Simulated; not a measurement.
A starting guess for AlN:

```
CELL_PARAMETERS angstrom
      0.00000     2.03695     2.03695
      2.03695     0.00000     2.03695
      2.03695     2.03695     0.00000
ATOMIC_POSITIONS crystal
  N  0.00000 0.00000 0.00000
  Al 0.50000 0.50000 0.50000
```

### Question
What pressure does the unnamed program at the PBEsol level (PAW) find here?

### Answer
-5.3 GPa.

### Question
Cell and atoms are relaxed under the start's symmetry. What changes?

### Answer
The volume shrinks by 2.1 % and the energy changes by -3 meV/atom; space group Fm-3m. Structure at the end of this relaxation, on a 10×10×10 k-mesh:
```
CELL_PARAMETERS angstrom
      0.00000     2.02262     2.02262
      2.02262     0.00000     2.02262
      2.02262     2.02262     0.00000
ATOMIC_POSITIONS crystal
  N  0.00000 0.00000 0.00000
  Al 0.50000 0.50000 0.50000
```

This is a known high-pressure phase of the composition, computed here at zero pressure and temperature. The PBEsol relaxation kept the symmetry of its start; whether a distortion lowers the energy is not shown.

Potentials: the later of the program's two PAW sets.
